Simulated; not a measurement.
Input:

Input:
```yaml
crystal:
  lattice:
    - [0.0, 1.945, 1.945]
    - [1.945, 0.0, 1.945]
    - [1.945, 1.945, 0.0]
  atoms:
    - { symbol: Pd, position: [0.0, 0.0, 0.0] }
kpoints:
  mp_grid: { grid: [14, 14, 14] }
basis: { xc_grid: 2 }
hamiltonian:
  xc: lda
  pseudopotentials: { kind: paw }
scf:
  occupations: { method: gaussian, width: 0.1 }
relax:
  f_tol: 0.02
  max_steps: 150
  cell: {}
output: { eigenvalues: true }
```

Output (shortened):

```
Pseudopotential: Pd, paw, valence charge 18
Functional definition: SPW92
Crystal: 1 atoms, lattice volume = 14.716 Å³
Basis set: ecut = 420 eV, 283 PW (Γ), exchange–correlation on 40×40×40 points (8 copies of the dense FFT grid, shifted against one another)
Bands: 13, of which v1, the nominal top of the filled ones, is band 9 counted from 1 (8 counted from 0)
Symmetry: 48 space group operations
Space group: Fm-3m (ITA 225), of the structure as read, at distance tolerance 2.5e-5 Å
k-points: 104 of 2744
SCF iter   1: F=—  HF=-6844.570435 eV  |F-HF|=—  |Δ(HF+E_count)|=         —  Δρ=1.33e-2  dr2=1.98e-2  ethr=1.77e-3  ⟨swp⟩=5.0  Hψ=7833  notcnv=0
preconditioner: auto → none
SCF iter   2: F=—  HF=-6844.565419 eV  |F-HF|=—  |Δ(HF+E_count)|=   5.02e-3  Δρ=3.77e-3  dr2=8.36e-4  ethr=1.10e-4  ⟨swp⟩=1.0  Hψ=2188  notcnv=0
SCF iter   3: F=—  HF=-6844.565162 eV  |F-HF|=—  |Δ(HF+E_count)|=   2.57e-4  Δρ=1.10e-3  dr2=4.15e-5  ethr=4.65e-6  ⟨swp⟩=1.4  Hψ=1459  notcnv=0
SCF iter   4: F=—  HF=-6844.565156 eV  |F-HF|=—  |Δ(HF+E_count)|=   6.31e-6  Δρ=1.03e-4  dr2=1.04e-6  ethr=2.30e-7  ⟨swp⟩=2.1  Hψ=1978  notcnv=0
iter 5 did not close the SCF: its close was put off for the readings that it lacked (scf_convergence_deferred on its scf_iter line)
SCF iter   5: F=-6844.565156 eV  HF=-6844.565156 eV  |F-HF|=3.60e-9  |Δ(HF+E_count)|=   4.03e-7  Δρ=9.27e-6  dr2=4.44e-9  ethr=5.79e-9  ⟨swp⟩=2.2  Hψ=2127  notcnv=0
SCF iter   6: F=-6844.565156 eV  HF=-6844.565156 eV  |F-HF|=5.79e-10  |Δ(HF+E_count)|=   2.09e-9  Δρ=2.41e-6  dr2=7.08e-10  ethr=2.47e-11  ⟨swp⟩=1.3  Hψ=4276  notcnv=0
SCF 1 converged in 6 iterations: F = -6844.565156 eV  dr2 = 7.08e-10
relax step   1: F+E_penalty+E_count = -6844.56515617 eV  Δ(F+E_penalty+E_count) = +0.000e0 eV  max|allowed force component| = 0.000e0 eV/Å  Δτ_max = 0.0000 Å  P = -7.871 GPa  Ω = 14.716 Å³  (6 SCF iters, dr2 threshold 1.00e-7 eV, accepted)
Crystal: 1 atoms, lattice volume = 13.717 Å³
iter 1 solved again at ethr=4.05e-5 eV; its pass at ethr=3.10e-3 eV (dr2=7.29e-3 eV) is discarded
SCF iter   1: F=—  HF=-6844.571421 eV  |F-HF|=—  |Δ(HF+E_count)|=         —  Δρ=8.11e-3  dr2=7.25e-3  ethr=4.05e-5  ⟨swp⟩=1.0  Hψ=9772  notcnv=0
preconditioner: auto → none
SCF iter   2: F=—  HF=-6844.569957 eV  |F-HF|=—  |Δ(HF+E_count)|=   1.46e-3  Δρ=4.96e-3  dr2=1.63e-3  ethr=4.03e-5  ⟨swp⟩=2.0  Hψ=1836  notcnv=0
SCF iter   3: F=—  HF=-6844.569530 eV  |F-HF|=—  |Δ(HF+E_count)|=   4.26e-4  Δρ=1.86e-3  dr2=2.15e-4  ethr=9.05e-6  ⟨swp⟩=2.3  Hψ=1992  notcnv=0
SCF iter   4: F=—  HF=-6844.569481 eV  |F-HF|=—  |Δ(HF+E_count)|=   4.89e-5  Δρ=3.73e-4  dr2=7.21e-6  ethr=1.19e-6  ⟨swp⟩=1.0  Hψ=1352  notcnv=0
SCF iter   5: F=—  HF=-6844.569474 eV  |F-HF|=—  |Δ(HF+E_count)|=   7.65e-6  Δρ=4.26e-5  dr2=1.01e-7  ethr=4.00e-8  ⟨swp⟩=1.0  Hψ=1352  notcnv=0
SCF iter   6: F=-6844.569474 eV  HF=-6844.569474 eV  |F-HF|=9.09e-12  |Δ(HF+E_count)|=   2.03e-9  Δρ=2.82e-6  dr2=2.95e-10  ethr=5.56e-10  ⟨swp⟩=3.8  Hψ=3939  notcnv=0
SCF 2 converged in 6 iterations: F = -6844.569474 eV  dr2 = 2.95e-10
relax step   2: F+E_penalty+E_count = -6844.56947367 eV  Δ(F+E_penalty+E_count) = -4.317e-3 eV  max|allowed force component| = 0.000e0 eV/Å  Δτ_max = 0.0000 Å  P = +7.693 GPa  Ω = 13.717 Å³  energy of the carried Pulay correction = +1.862e-4 eV  (6 SCF iters, …
Crystal: 1 atoms, lattice volume = 14.193 Å³
iter 1 solved again at ethr=7.88e-6 eV; its pass at ethr=3.10e-3 eV (dr2=1.42e-3 eV) is discarded
SCF iter   1: F=—  HF=-6844.579955 eV  |F-HF|=—  |Δ(HF+E_count)|=         —  Δρ=3.86e-3  dr2=1.70e-3  ethr=7.88e-6  ⟨swp⟩=1.4  Hψ=9031  notcnv=0
preconditioner: auto → none
SCF iter   2: F=—  HF=-6844.579618 eV  |F-HF|=—  |Δ(HF+E_count)|=   3.38e-4  Δρ=2.40e-3  dr2=3.87e-4  ethr=7.88e-6  ⟨swp⟩=2.0  Hψ=1851  notcnv=0
SCF iter   3: F=—  HF=-6844.579517 eV  |F-HF|=—  |Δ(HF+E_count)|=   1.01e-4  Δρ=8.96e-4  dr2=5.65e-5  ethr=2.15e-6  ⟨swp⟩=2.3  Hψ=2003  notcnv=0
SCF iter   4: F=—  HF=-6844.579505 eV  |F-HF|=—  |Δ(HF+E_count)|=   1.20e-5  Δρ=2.26e-4  dr2=3.09e-6  ethr=3.14e-7  ⟨swp⟩=1.0  Hψ=1352  notcnv=0
SCF iter   5: F=-6844.579505 eV  HF=-6844.579505 eV  |F-HF|=1.40e-8  |Δ(HF+E_count)|=   4.71e-7  Δρ=3.03e-5  dr2=5.76e-8  ethr=5.56e-10  ⟨swp⟩=3.0  Hψ=4995  notcnv=0
SCF 3 converged in 5 iterations: F = -6844.579505 eV  dr2 = 5.76e-8
relax step   3: F+E_penalty+E_count = -6844.57950460 eV  Δ(F+E_penalty+E_count) = -1.003e-2 eV  max|allowed force component| = 0.000e0 eV/Å  Δτ_max = 0.0000 Å  P = -0.588 GPa  Ω = 14.193 Å³  energy of the carried Pulay correction = +9.584e-5 eV  (5 SCF iters, …
Crystal: 1 atoms, lattice volume = 14.159 Å³
iter 1 solved again at ethr=3.69e-8 eV; its pass at ethr=3.10e-3 eV (dr2=6.64e-6 eV) is discarded
SCF iter   1: F=—  HF=-6844.579582 eV  |F-HF|=—  |Δ(HF+E_count)|=         —  Δρ=2.60e-4  dr2=8.21e-6  ethr=3.69e-8  ⟨swp⟩=2.0  Hψ=8626  notcnv=0
preconditioner: auto → none
SCF iter   2: F=—  HF=-6844.579580 eV  |F-HF|=—  |Δ(HF+E_count)|=   1.63e-6  Δρ=1.64e-4  dr2=1.96e-6  ethr=3.69e-8  ⟨swp⟩=2.0  Hψ=1864  notcnv=0
SCF iter   3: F=—  HF=-6844.579580 eV  |F-HF|=—  |Δ(HF+E_count)|=   5.34e-7  Δρ=5.92e-5  dr2=2.24e-7  ethr=1.09e-8  ⟨swp⟩=2.3  Hψ=2008  notcnv=0
SCF iter   4: F=-6844.579579 eV  HF=-6844.579579 eV  |F-HF|=8.84e-10  |Δ(HF+E_count)|=   5.37e-8  Δρ=9.63e-6  dr2=4.97e-9  ethr=5.56e-10  ⟨swp⟩=3.4  Hψ=3714  notcnv=0
SCF 4 converged in 4 iterations: F = -6844.579579 eV  dr2 = 4.97e-9
relax step   4: F+E_penalty+E_count = -6844.57957949 eV  Δ(F+E_penalty+E_count) = -7.489e-5 eV  max|allowed force component| = 0.000e0 eV/Å  Δτ_max = 0.0000 Å  P = -0.038 GPa  Ω = 14.159 Å³  energy of the carried Pulay correction = +1.024e-4 eV  (4 SCF iters, …
Crystal: 1 atoms, lattice volume = 14.159 Å³
iter 1 solved again at ethr=9.52e-9 eV; its pass at ethr=3.10e-3 eV (dr2=1.71e-6 eV) is discarded
SCF iter   1: F=—  HF=-6844.579469 eV  |F-HF|=—  |Δ(HF+E_count)|=         —  Δρ=3.60e-5  dr2=3.24e-8  ethr=9.52e-9  ⟨swp⟩=2.8  Hψ=11161  notcnv=0
preconditioner: auto → none
SCF iter   2: F=—  HF=-6844.579469 eV  |F-HF|=—  |Δ(HF+E_count)|=   1.05e-8  Δρ=1.64e-5  dr2=9.61e-9  ethr=1.80e-10  ⟨swp⟩=2.1  Hψ=2211  notcnv=0
SCF iter   3: F=—  HF=-6844.579469 eV  |F-HF|=—  |Δ(HF+E_count)|=  8.85e-10  Δρ=8.60e-6  dr2=8.30e-9  ethr=5.34e-11  ⟨swp⟩=2.0  Hψ=1867  notcnv=0
SCF iter   4: F=—  HF=-6844.579469 eV  |F-HF|=—  |Δ(HF+E_count)|=   2.38e-9  Δρ=9.53e-7  dr2=1.71e-11  ethr=4.61e-11  ⟨swp⟩=2.2  Hψ=1915  notcnv=0
SCF iter   5: F=-6844.579469 eV  HF=-6844.579469 eV  |F-HF|=0.00e0  |Δ(HF+E_count)|=  2.55e-11  Δρ=5.64e-8  dr2=1.17e-13  ethr=1.00e-12  ⟨swp⟩=4.8  Hψ=4771  notcnv=0
SCF 5 converged in 5 iterations: F = -6844.579469 eV  dr2 = 1.17e-13
relax step   5: F+E_penalty+E_count = -6844.57946940 eV  Δ(F+E_penalty+E_count) = +1.101e-4 eV  max|allowed force component| = 0.000e0 eV/Å  Δτ_max = 0.0000 Å  P = -0.031 GPa  Ω = 14.159 Å³  stress off target by 3.07e-2 GPa  SCF on the basis re-selected at …
basis re-selected at this cell: Δ(F+E_penalty+E_count) = +1.101e-4 eV, ΔP = +0.008 GPa vs the last step
SCF converged after 5 iterations
Stability not checked: this state was not tested for a lower state beside it, because too few of the mixer's solves of this state at the end of the SCF gave a …
Free energy (F): -6844.579469 eV
Harris-Foulkes:  -6844.579469 eV  (|F-HF|=0.00e0)
Internal energy: -6844.564526 eV  (E = F + TS)
E sigma→0 (E₀):  -6844.571998 eV
Entropy (-TS):   -0.014944 eV (-14.944 meV/atom)
Fermi energy:    20.571049 eV
--- Per-component energies (eV) ---
  E_band       = -124.978553
  E_kinetic    = 514.314491
  E_local      = -1694.431797  (includes V_loc(G=0)·N_el)
  E_nonlocal   = 222.733228
  E_hartree    = 688.057791
  E_xc         = -168.188259
  E_vxc        = -211.995947  (∫ρ·V_xc dr)
  E_paw        = -3622.679346  (= ΣΔE_a)
  E_vpaw       = -331.714308  (= ΣTr[D̂ρ^β])
  E_aug_tail   = 0.000190  (compensation charges beyond the density's cutoff)
  E_ewald      = -2785.051558
  E_core_change = 0.680734  (= ΣΔE_core)
  E_smearing   = -0.014944  (= −TS)
  E_closure    =  0.000000  (closes the sum)
  Σ components = -6844.579469   (vs F -6844.579469, Δ=0.00e0)
  [band-id]    e_kinetic+e_local+e_nonlocal+2·e_hartree+e_vxc+e_vpaw+e_augmentation_tail = -124.978561   (vs E_band -124.978553, Δ=-7.61e-6)
--- Forces (eV/Å), atoms counted from 1 ---
  atom   1  Pd     0.00000000     0.00000000     0.00000000
  max |Σ_I F_I| component: 0.0 eV/Å
--- Stress (GPa, compression-positive) ---
       -0.030709       0.000000       0.000000
        0.000000      -0.030709       0.000000
        0.000000       0.000000      -0.030709
  P = ⅓ Tr σ = -0.0307 GPa (-0.307 kbar)
--- Band table (eV; the first three rows and the last of 104) ---
  k-point 0: bands = ["-63.5497", "-29.0680", "-29.0680", "-29.0680", "12.9891", "17.5114", "17.5114", "17.5114", "19.2685", "19.2685", "37.5681", "42.4349", "42.4349"]
  k-point 1: bands = ["-63.5465", "-29.0924", "-29.0714", "-29.0714", "13.1817", "17.4410", "17.5795", "17.5795", "19.2353", "19.2353", "37.7863", "41.3444", "42.6719"]
  k-point 2: bands = ["-63.5372", "-29.1605", "-29.0810", "-29.0810", "13.7197", "17.2916", "17.7377", "17.7377", "19.1882", "19.1882", "38.1542", "39.3690", "43.3330"]
  k-point 103: bands = ["-63.4611", "-29.4174", "-29.3560", "-29.2515", "15.8483", "16.4480", "17.4678", "19.2412", "20.8990", "28.6508", "30.5874", "31.1022", "32.5428"]
--- Relaxed structure (4 steps of the walk, 4 accepted, 1 SCFs on fresh bases) ---
  F+E_penalty+E_count = -6844.57946940 eV   max|allowed force component| = 0.000e0 eV/Å   (the final SCF, on the basis selected at the relaxed cell)
  cell:  # Å, volume = 14.1586 Å³
    - [0.0, 1.9201265586619816, 1.9201265586619816]
    - [1.9201265586619816, 0.0, 1.9201265586619816]
    - [1.9201265586619816, 1.9201265586619816, 0.0]
  atoms:
    - { symbol: Pd, position: [0.0, 0.0, 0.0] }
```

Cost: very roughly 7 core-seconds on shared cores.

The cell was relaxed with LDA under the symmetry of its start. No spin polarisation was allowed. Scalar-relativistic: spin–orbit coupling is off unless named, which matters more the heavier the elements.

Potentials: the later of the program's two PAW sets.

The program is a plane-wave DFT code.
